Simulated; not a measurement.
A starting guess for SiW:

```yaml
crystal:
  lattice:
    - [3.43947, 0.00000, 0.00000]
    - [-1.71973, 2.97866, 0.00000]
    - [0.00000, 0.00000, 3.35675]
  atoms:
    - { symbol: W, position: [0.00000, 0.00000, 0.00000] }
    - { symbol: Si, position: [0.66667, 0.33333, 0.50000] }
```

**Question.** What pressure does PBE in a plane-wave PAW code find here?

**Answer.** -17.9 GPa.

**Question.** Cell and atoms are relaxed under the start's symmetry. What changes?

**Answer.** The volume shrinks by 12.4 % and the energy changes by -177 meV/atom; space group P-6m2. Structure at the end of this first relaxation, on a coarse k-mesh:
```yaml
crystal:
  lattice:
    - [3.15414, 0.00000, 0.00000]
    - [-1.57707, 2.73156, 0.00000]
    - [0.00000, 0.00000, 3.49790]
  atoms:
    - { symbol: W, position: [0.00000, 0.00000, 0.00000] }
    - { symbol: Si, position: [0.66667, 0.33333, 0.50000] }
```

The cell is a constructed one: a structure type filled with these elements; neither database checked (COD, Materials Project) lists it. Whether it is the stable phase at ambient conditions was not checked. The PBE relaxation kept the symmetry of its start; its stability against distortions is not shown here. No spin polarisation was allowed. Spin–orbit coupling is left out wherever it is not named.

Potentials: the later of the program's two PAW sets.
